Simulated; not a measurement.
Theory: DFT PBE, scalar-relativistic, plane waves, PAW. All cells share a 420 eV cutoff and Γ-centred k meshes spaced about 0.3 Å⁻¹ or finer (0.25 for metals, 2π included). No spin polarisation.

The zero of energy is the elements' standard structures at the same level; no fitted shifts are applied.

All energies are static (0 K, no zero-point motion). Kohn–Sham gaps at this level usually fall short of measured ones. The reference form of Se is held partly by dispersion forces, which this level lacks.

The competitors are the elements and 3 reference phases of this chemical system (from databases or known types: Mg5Se, MgSe, MgSe2), relaxed at the same level; other known phases may be missing.

Q: Propose a crystal containing Mg and Se that lies within 0.1 eV/atom of the hull of database phases or under it, with a gap near 0.7 eV.

A: Mg₃Se₄, space group P-3m1 (No. 164), at -1.002 eV/atom against the elements, with a gap of 0.72 eV on its mesh. Mg on a site of symmetry -3m has 6 Se at 2.80 Å; Mg on a site of symmetry 3m has 3 Se at 2.65 Å and 3 Se at 2.84 Å; Se on its first site has 6 Mg at 2.80–2.84 Å; around Se on its second site lie 1 Se at 2.40 Å and 3 Mg at 2.65 Å.

```cif
data_structure
_symmetry_space_group_name_H-M 'P 1'
_symmetry_Int_Tables_number 1
_cell_length_a 4.0362
_cell_length_b 4.0362
_cell_length_c 11.2610
_cell_angle_alpha 90.000
_cell_angle_beta 90.000
_cell_angle_gamma 120.000
_cell_volume 158.87
loop_
_atom_site_label
_atom_site_type_symbol
_atom_site_fract_x
_atom_site_fract_y
_atom_site_fract_z
_atom_site_occupancy
Mg1 Mg 0.00000 0.00000 0.00000 1
Mg2 Mg 0.66667 0.33333 0.71830 1
Mg3 Mg 0.33333 0.66667 0.28170 1
Se1 Se 0.33333 0.66667 0.86196 1
Se2 Se 0.66667 0.33333 0.13804 1
Se3 Se 0.00000 0.00000 0.39353 1
Se4 Se 0.00000 0.00000 0.60647 1
```

The lowest competing mixture:

```
phase       space group             source  share of atoms  ΔE_f (eV/atom)
   Se                 -            element          0.1429           0.000
 MgSe  P6_3mc (No. 186)  Materials Project          0.8571          -1.261
```

The candidate lies 79 meV/atom above it. The candidate matches no cell in the subsets of the Crystallography Open Database and the Materials Project at hand. It is metastable at best. Phonons aren't part of this comparison. It holds Se–Se pairs (shortest 2.40 Å). Other answers may fit too; this one was computed.
